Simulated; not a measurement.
Input:

Input:
```yaml
crystal:
  lattice:
    - [1.7542481396, 0.0, 0.0]
    - [0.0, 1.7542481396, 0.0]
    - [0.0, 0.0, 1.7542481396]
  atoms:
    - { symbol: C, position: [0.0, 0.0, 0.0] }
kpoints:
  mp_grid: { grid: [23, 23, 23] }
basis: { xc_grid: 2 }
hamiltonian:
  xc: lda
  pseudopotentials: { paw: { folder: ./paw }, kind: paw }
scf:
  occupations: { method: gaussian, width: 0.05 }
relax:
  f_tol: 0.002
  max_steps: 60
  cell: { stress_tol: 0.03 }
output: { eigenvalues: true }
```

Output (shortened):

```
Pseudopotential: C, paw, valence charge 4
Functional definition: SPW92
Crystal: 1 atoms, lattice volume = 5.398 Å³
Basis set: ecut = 420 eV, 93 PW (Γ), exchange–correlation on 24×24×24 points (8 copies of the dense FFT grid, shifted against one another)
Bands: 6, of which v1, the nominal top of the filled ones, is band 2 counted from 1 (1 counted from 0)
Symmetry: 48 space group operations
Space group: Pm-3m (ITA 221), of the structure as read, at distance tolerance 1.8e-5 Å
k-points: 364 of 12167
SCF iter   1: F=—  HF=-240.380093 eV  |F-HF|=—  |Δ(HF+E_count)|=         —  Δρ=5.73e-2  dr2=9.86e-2  ethr=3.10e-3  ⟨swp⟩=4.8  Hψ=16507  notcnv=0
preconditioner: auto → none
SCF iter   2: F=—  HF=-240.364542 eV  |F-HF|=—  |Δ(HF+E_count)|=   1.56e-2  Δρ=2.60e-2  dr2=1.82e-2  ethr=2.47e-3  ⟨swp⟩=1.1  Hψ=5122  notcnv=0  defer=14
SCF iter   3: F=—  HF=-240.363808 eV  |F-HF|=—  |Δ(HF+E_count)|=   7.35e-4  Δρ=1.88e-3  dr2=5.98e-5  ethr=4.56e-4  ⟨swp⟩=2.2  Hψ=3562  notcnv=0  defer=58
SCF iter   4: F=—  HF=-240.363799 eV  |F-HF|=—  |Δ(HF+E_count)|=   8.23e-6  Δρ=1.07e-4  dr2=3.18e-7  ethr=1.50e-6  ⟨swp⟩=2.2  Hψ=2694  notcnv=0  defer=58
SCF iter   5: F=-240.363799 eV  HF=-240.363799 eV  |F-HF|=3.77e-10  |Δ(HF+E_count)|=   1.21e-7  Δρ=1.28e-5  dr2=2.02e-9  ethr=2.50e-9  ⟨swp⟩=5.3  Hψ=11217  notcnv=0
SCF 1 converged in 5 iterations: F = -240.363799 eV  dr2 = 2.02e-9
relax step   1: F+E_penalty+E_count = -240.36379925 eV  Δ(F+E_penalty+E_count) = +0.000e0 eV  max|allowed force component| = 0.000e0 eV/Å  Δτ_max = 0.0000 Å  P = -3.439 GPa  Ω = 5.398 Å³  (5 SCF iters, dr2 threshold 1.00e-7 eV, accepted)
Crystal: 1 atoms, lattice volume = 5.374 Å³
iter 1 solved again at ethr=4.68e-7 eV; its pass at ethr=3.10e-3 eV (dr2=1.87e-5 eV) is discarded
SCF iter   1: F=—  HF=-240.364333 eV  |F-HF|=—  |Δ(HF+E_count)|=         —  Δρ=7.12e-4  dr2=1.85e-5  ethr=4.68e-7  ⟨swp⟩=1.0  Hψ=19392  notcnv=0
preconditioner: auto → none
SCF iter   2: F=—  HF=-240.364327 eV  |F-HF|=—  |Δ(HF+E_count)|=   6.08e-6  Δρ=2.77e-4  dr2=2.78e-6  ethr=4.63e-7  ⟨swp⟩=1.0  Hψ=2184  notcnv=0
SCF iter   3: F=-240.364326 eV  HF=-240.364326 eV  |F-HF|=2.03e-9  |Δ(HF+E_count)|=   9.01e-7  Δρ=2.17e-5  dr2=9.59e-9  ethr=2.50e-9  ⟨swp⟩=2.5  Hψ=6921  notcnv=0
SCF 2 converged in 3 iterations: F = -240.364326 eV  dr2 = 9.59e-9
relax step   2: F+E_penalty+E_count = -240.36432566 eV  Δ(F+E_penalty+E_count) = -5.264e-4 eV  max|allowed force component| = 0.000e0 eV/Å  Δτ_max = 0.0000 Å  P = -1.775 GPa  Ω = 5.374 Å³  energy of the carried Pulay correction = +1.304e-4 eV  (3 SCF iters, …
Crystal: 1 atoms, lattice volume = 5.349 Å³
iter 1 solved again at ethr=5.44e-7 eV; its pass at ethr=3.10e-3 eV (dr2=2.18e-5 eV) is discarded
SCF iter   1: F=—  HF=-240.364613 eV  |F-HF|=—  |Δ(HF+E_count)|=         —  Δρ=7.71e-4  dr2=2.16e-5  ethr=5.44e-7  ⟨swp⟩=1.0  Hψ=19398  notcnv=0
preconditioner: auto → none
SCF iter   2: F=—  HF=-240.364606 eV  |F-HF|=—  |Δ(HF+E_count)|=   6.89e-6  Δρ=3.03e-4  dr2=3.28e-6  ethr=5.39e-7  ⟨swp⟩=1.0  Hψ=2184  notcnv=0
SCF iter   3: F=-240.364605 eV  HF=-240.364605 eV  |F-HF|=2.33e-9  |Δ(HF+E_count)|=   1.02e-6  Δρ=2.41e-5  dr2=1.15e-8  ethr=2.50e-9  ⟨swp⟩=2.5  Hψ=6922  notcnv=0
SCF 3 converged in 3 iterations: F = -240.364605 eV  dr2 = 1.15e-8
relax step   3: F+E_penalty+E_count = -240.36460541 eV  Δ(F+E_penalty+E_count) = -2.798e-4 eV  max|allowed force component| = 0.000e0 eV/Å  Δτ_max = 0.0000 Å  P = +0.015 GPa  Ω = 5.349 Å³  energy of the carried Pulay correction = +2.688e-4 eV  (3 SCF iters, …
Crystal: 1 atoms, lattice volume = 5.349 Å³
iter 1 solved again at ethr=2.10e-8 eV; its pass at ethr=3.10e-3 eV (dr2=8.42e-7 eV) is discarded
SCF iter   1: F=—  HF=-240.364367 eV  |F-HF|=—  |Δ(HF+E_count)|=         —  Δρ=6.12e-5  dr2=3.60e-8  ethr=2.10e-8  ⟨swp⟩=2.2  Hψ=22690  notcnv=0
preconditioner: auto → none
SCF iter   2: F=—  HF=-240.364367 eV  |F-HF|=—  |Δ(HF+E_count)|=  1.56e-10  Δρ=2.98e-5  dr2=8.39e-9  ethr=9.01e-10  ⟨swp⟩=1.0  Hψ=2185  notcnv=0
SCF iter   3: F=—  HF=-240.364367 eV  |F-HF|=—  |Δ(HF+E_count)|=  9.28e-10  Δρ=7.35e-7  dr2=3.60e-12  ethr=2.10e-10  ⟨swp⟩=1.0  Hψ=2184  notcnv=0
SCF iter   4: F=-240.364367 eV  HF=-240.364367 eV  |F-HF|=0.00e0  |Δ(HF+E_count)|=  5.68e-13  Δρ=9.67e-8  dr2=9.16e-14  ethr=1.00e-12  ⟨swp⟩=4.1  Hψ=5473  notcnv=0
SCF 4 converged in 4 iterations: F = -240.364367 eV  dr2 = 9.16e-14
relax step   4: F+E_penalty+E_count = -240.36436711 eV  Δ(F+E_penalty+E_count) = +2.383e-4 eV  max|allowed force component| = 0.000e0 eV/Å  Δτ_max = 0.0000 Å  P = -0.059 GPa  Ω = 5.349 Å³  stress off target by 5.86e-2 GPa  SCF on the basis re-selected at this …
basis re-selected at this cell: Δ(F+E_penalty+E_count) = +2.383e-4 eV, ΔP = -0.073 GPa vs the last step
Crystal: 1 atoms, lattice volume = 5.348 Å³
iter 1 solved again at ethr=5.75e-10 eV; its pass at ethr=3.10e-3 eV (dr2=2.30e-8 eV) is discarded
SCF iter   1: F=—  HF=-240.364372 eV  |F-HF|=—  |Δ(HF+E_count)|=         —  Δρ=2.51e-5  dr2=2.28e-8  ethr=5.75e-10  ⟨swp⟩=1.0  Hψ=19382  notcnv=0
preconditioner: auto → none
SCF iter   2: F=-240.364372 eV  HF=-240.364372 eV  |F-HF|=1.41e-9  |Δ(HF+E_count)|=   7.48e-9  Δρ=9.88e-6  dr2=3.50e-9  ethr=2.15e-10  ⟨swp⟩=2.2  Hψ=6280  notcnv=0
SCF 5 converged in 2 iterations: F = -240.364372 eV  dr2 = 3.50e-9
relax step   5: F+E_penalty+E_count = -240.36437177 eV  Δ(F+E_penalty+E_count) = -4.656e-6 eV  max|allowed force component| = 0.000e0 eV/Å  Δτ_max = 0.0000 Å  P = -0.002 GPa  Ω = 5.348 Å³  energy of the carried Pulay correction = +4.501e-6 eV  (2 SCF iters, …
Crystal: 1 atoms, lattice volume = 5.348 Å³
iter 1 solved again at ethr=2.22e-8 eV; its pass at ethr=3.10e-3 eV (dr2=8.88e-7 eV) is discarded
SCF iter   1: F=—  HF=-240.364372 eV  |F-HF|=—  |Δ(HF+E_count)|=         —  Δρ=9.66e-6  dr2=3.34e-9  ethr=2.22e-8  ⟨swp⟩=2.2  Hψ=22682  notcnv=0
preconditioner: auto → none
SCF iter   2: F=—  HF=-240.364372 eV  |F-HF|=—  |Δ(HF+E_count)|=   1.18e-9  Δρ=4.18e-6  dr2=6.07e-10  ethr=8.35e-11  ⟨swp⟩=1.3  Hψ=2349  notcnv=0
SCF iter   3: F=-240.364372 eV  HF=-240.364372 eV  |F-HF|=7.11e-13  |Δ(HF+E_count)|=  1.47e-10  Δρ=3.31e-7  dr2=2.18e-12  ethr=1.00e-12  ⟨swp⟩=3.3  Hψ=7596  notcnv=0
SCF 6 converged in 3 iterations: F = -240.364372 eV  dr2 = 2.18e-12
relax step   6: F+E_penalty+E_count = -240.36437177 eV  Δ(F+E_penalty+E_count) = -3.298e-10 eV  max|allowed force component| = 0.000e0 eV/Å  Δτ_max = 0.0000 Å  P = -0.001 GPa  Ω = 5.348 Å³  stress off target by 1.29e-3 GPa  SCF on the basis re-selected at …
basis re-selected at this cell: Δ(F+E_penalty+E_count) = -3.298e-10 eV, ΔP = +0.000 GPa vs the last step
SCF converged after 3 iterations
Stability not checked: this state was not tested for a lower state beside it, because too few of the mixer's solves of this state at the end of the SCF gave a …
Free energy (F): -240.364372 eV
Harris-Foulkes:  -240.364372 eV  (|F-HF|=7.11e-13)
Internal energy: -240.363972 eV  (E = F + TS)
E sigma→0 (E₀):  -240.364172 eV
Entropy (-TS):   -0.000400 eV (-0.400 meV/atom)
Fermi energy:    15.270949 eV
--- Per-component energies (eV) ---
  E_band       = 24.928643
  E_kinetic    = 86.264553
  E_local      = -31.384910  (includes V_loc(G=0)·N_el)
  E_nonlocal   = 24.731895
  E_hartree    = 5.530214
  E_xc         = -46.895329
  E_vxc        = -58.031963  (∫ρ·V_xc dr)
  E_paw        = -91.766496  (= ΣΔE_a)
  E_vpaw       = -7.711378  (= ΣTr[D̂ρ^β])
  E_aug_tail   = 0.000013  (compensation charges beyond the density's cutoff)
  E_ewald      = -186.906745
  E_core_change = 0.062832  (= ΣΔE_core)
  E_smearing   = -0.000400  (= −TS)
  E_closure    = 0.000000  (closes the sum)
  Σ components = -240.364372   (vs F -240.364372, Δ=0.00e0)
  [band-id]    e_kinetic+e_local+e_nonlocal+2·e_hartree+e_vxc+e_vpaw+e_augmentation_tail = 24.928639   (vs E_band 24.928643, Δ=-3.20e-6)
--- Forces (eV/Å), atoms counted from 1 ---
  atom   1  C      0.00000000     0.00000000     0.00000000
  max |Σ_I F_I| component: 0.0 eV/Å
--- Stress (GPa, compression-positive) ---
       -0.001293       0.000000       0.000000
        0.000000      -0.001293       0.000000
        0.000000       0.000000      -0.001293
  P = ⅓ Tr σ = -0.0013 GPa (-0.013 kbar)
--- Band table (eV; the first three rows and the last of 364) ---
  k-point 0: bands = ["-7.4801", "24.6514", "24.6514", "24.6514", "41.1864", "41.1864"]
  k-point 1: bands = ["-7.4043", "24.0782", "24.7033", "24.7033", "41.2717", "41.8130"]
  k-point 2: bands = ["-7.1768", "22.5782", "24.8569", "24.8569", "41.5268", "43.4391"]
  k-point 363: bands = ["13.8117", "14.0639", "14.0639", "24.8909", "32.5425", "32.9330"]
--- Relaxed structure (4 steps of the walk, 4 accepted, 2 SCFs on fresh bases) ---
  F+E_penalty+E_count = -240.36437177 eV   max|allowed force component| = 0.000e0 eV/Å   (the final SCF, on the basis selected at the relaxed cell)
  cell:  # Å, volume = 5.3477 Å³
    - [1.7487256651964533, 0.0, 0.0]
    - [0.0, 1.7487256651964533, 0.0]
    - [0.0, 0.0, 1.7487256651964533]
  atoms:
    - { symbol: C, position: [0.0, 0.0, 0.0] }
```

Cost: about 9 core-seconds (a rough figure) on shared cores.

The start of the workflow was typed in or built on a structure type; neither database checked (COD, Materials Project) lists it. It is not the phase usual at ambient conditions (space group No. 194, 227). The cell was relaxed with LDA under the symmetry of its start; its stability against distortions is not shown here.

Potentials: the earlier of the program's two PAW sets. The files were generated under PBE; for other functionals the program regenerates the frozen cores, and for LDA and PBEsol the local potential too.

The program is a plane-wave DFT code.
